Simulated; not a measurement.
Total density of states per atom from the unnamed program at the PBEsol level (PAW), in 0.25 eV bins, energy from the Fermi level:

```
E (eV)  states/eV/atom
------  --------------
-7.85             0.03
-7.60             0.05
-7.35             0.07
-7.10             0.09
-6.85             0.11
-6.60             0.13
-6.35             0.15
-6.10             0.23
-5.85             0.44
-5.60             0.61
-5.35             0.81
-5.10             1.28
-4.85             2.03
-4.60             1.57
-4.35             1.54
-4.10             1.80
-3.85             2.02
-3.60             1.46
-3.35             1.25
-3.10             1.79
-2.85             1.20
-2.60             1.11
-2.35             1.36
-2.10             1.66
-1.85             0.83
-1.60             0.79
-1.35             0.59
-1.10             0.50
-0.85             0.54
-0.60             0.65
-0.35             0.70
-0.10             0.69
0.15              0.71
0.40              0.70
0.65              1.02
0.90              1.44
1.15              1.59
1.40              1.37
1.65              1.65
1.90              1.42
2.15              1.23
2.40              1.13
2.65              1.15
2.90              0.95
3.15              0.49
3.40              0.38
3.65              0.55
3.90              0.52
4.15              0.44
4.40              0.41
4.65              0.38
```

Problem. Which compound is it?
A. LiF, rock salt
B. GaP, rock salt
C. NbIr, rock salt
D. NbC2, MoSi2 or CaC2 type

Solution. C, NbIr, rock salt. Within 0.5 eV of the Fermi level: Nb 4d 62 %, Ir 5d 23 %, Ir 6s 5 %, outside the projected shells 6 %. Projections are on Löwdin-orthogonalised atomic valence shells; empty p or d shells of many metals are not among them.

Space group Fm-3m (rock salt). The start of the workflow was typed in or built on a structure type; neither database checked (COD, Materials Project) lists it. COD files the formula under space group No. 123, so this cell is another polymorph or a model. Whether it is the stable phase at ambient conditions was not checked. The PBEsol relaxation kept the symmetry of its start. At this level the phase is mechanically unstable. The run is not spin-polarised. Spin–orbit coupling is left out wherever it is not named.

Potentials: the earlier of the program's two PAW sets. The files were generated under PBE; for other functionals the program regenerates the frozen cores, and for LDA and PBEsol the local potential too.
